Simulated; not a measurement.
ZrTiB4:
```
ZrTiB4
1.0
    3.09070     0.00000     0.00000
    0.00000     3.36755     0.00000
    0.00000     0.00000     5.35009
Ti B Zr
1 4 1
Direct
  0.00000   0.00000   0.00000
  0.50000   0.50000   0.16136
  0.00000   0.50000   0.32611
  0.00000   0.50000   0.67389
  0.50000   0.50000   0.83864
  0.50000   0.00000   0.50000
```

Relaxed with PBEsol.

Problem. Which orbitals make up the states near the Fermi level in PBEsol in a plane-wave PAW code?

Solution. Within 0.5 eV of the Fermi level: Ti 3d 53 %, Zr 4d 26 %, B 2p 19 %. Projections are on Löwdin-orthogonalised atomic valence shells; empty p or d shells of many metals are not among them.

Problem. Tabulate the density of states.

Solution. States/eV per cell of 6 atoms, in 0.25 eV bins, energy from the Fermi level.

| E (eV) | total | B 2p | Ti 3d | Zr 4d |
|---|---|---|---|---|
| -7.85 | 1.33 | 0.68 | 0.08 | 0.14 |
| -7.60 | 1.30 | 0.69 | 0.08 | 0.14 |
| -7.35 | 1.09 | 0.59 | 0.06 | 0.12 |
| -7.10 | 1.14 | 0.64 | 0.07 | 0.12 |
| -6.85 | 1.23 | 0.72 | 0.07 | 0.13 |
| -6.60 | 1.22 | 0.73 | 0.07 | 0.14 |
| -6.35 | 1.16 | 0.71 | 0.07 | 0.13 |
| -6.10 | 1.29 | 0.82 | 0.08 | 0.15 |
| -5.85 | 1.62 | 1.05 | 0.10 | 0.18 |
| -5.60 | 1.57 | 1.04 | 0.11 | 0.17 |
| -5.35 | 1.69 | 1.19 | 0.12 | 0.17 |
| -5.10 | 2.11 | 1.48 | 0.16 | 0.23 |
| -4.85 | 2.53 | 1.78 | 0.20 | 0.31 |
| -4.60 | 2.27 | 1.57 | 0.20 | 0.28 |
| -4.35 | 2.38 | 1.63 | 0.23 | 0.31 |
| -4.10 | 2.50 | 1.72 | 0.24 | 0.34 |
| -3.85 | 2.85 | 1.93 | 0.30 | 0.42 |
| -3.60 | 3.81 | 2.48 | 0.45 | 0.66 |
| -3.35 | 4.89 | 3.07 | 0.71 | 0.88 |
| -3.10 | 3.26 | 2.02 | 0.54 | 0.55 |
| -2.85 | 3.80 | 2.35 | 0.67 | 0.62 |
| -2.60 | 2.85 | 1.66 | 0.55 | 0.53 |
| -2.35 | 2.10 | 0.93 | 0.62 | 0.48 |
| -2.10 | 2.47 | 0.98 | 0.79 | 0.62 |
| -1.85 | 2.17 | 0.66 | 0.78 | 0.66 |
| -1.60 | 1.74 | 0.48 | 0.68 | 0.53 |
| -1.35 | 1.58 | 0.41 | 0.67 | 0.45 |
| -1.10 | 1.35 | 0.32 | 0.59 | 0.40 |
| -0.85 | 1.03 | 0.22 | 0.46 | 0.32 |
| -0.60 | 0.67 | 0.13 | 0.31 | 0.21 |
| -0.35 | 0.39 | 0.07 | 0.19 | 0.12 |
| -0.10 | 0.44 | 0.08 | 0.23 | 0.12 |
| 0.15 | 0.89 | 0.18 | 0.47 | 0.22 |
| 0.40 | 1.23 | 0.24 | 0.67 | 0.30 |
| 0.65 | 1.65 | 0.30 | 0.94 | 0.37 |
| 0.90 | 1.89 | 0.34 | 1.13 | 0.37 |
| 1.15 | 2.88 | 0.48 | 1.86 | 0.45 |
| 1.40 | 2.83 | 0.45 | 1.84 | 0.43 |
| 1.65 | 2.78 | 0.43 | 1.76 | 0.49 |
| 1.90 | 3.35 | 0.61 | 1.88 | 0.70 |
| 2.15 | 2.98 | 0.60 | 1.48 | 0.74 |
| 2.40 | 3.40 | 0.65 | 1.73 | 0.81 |
| 2.65 | 3.97 | 0.73 | 2.17 | 0.84 |
| 2.90 | 3.68 | 0.61 | 1.99 | 0.83 |
| 3.15 | 3.00 | 0.58 | 1.37 | 0.80 |
| 3.40 | 3.52 | 0.69 | 1.36 | 1.21 |
| 3.65 | 4.39 | 0.85 | 1.61 | 1.60 |
| 3.90 | 3.54 | 0.68 | 1.10 | 1.51 |
| 4.15 | 2.79 | 0.58 | 0.74 | 1.22 |
| 4.40 | 2.63 | 0.64 | 0.52 | 1.16 |
| 4.65 | 2.20 | 0.64 | 0.36 | 0.84 |
| 4.90 | 1.94 | 0.62 | 0.30 | 0.68 |

Space group Pmmm. The start of the workflow was typed in or built on a structure type; neither database checked (COD, Materials Project) lists it. Whether it is the stable phase at ambient conditions was not checked. Symmetry was held in the PBEsol relaxation; its stability against distortions is not shown here. No spin polarisation was allowed. Scalar-relativistic: spin–orbit coupling is off unless named, which matters more the heavier the elements.

Potentials: the earlier of the program's two PAW sets. The files were generated under PBE; for other functionals the program regenerates the frozen cores, and for LDA and PBEsol the local potential too.
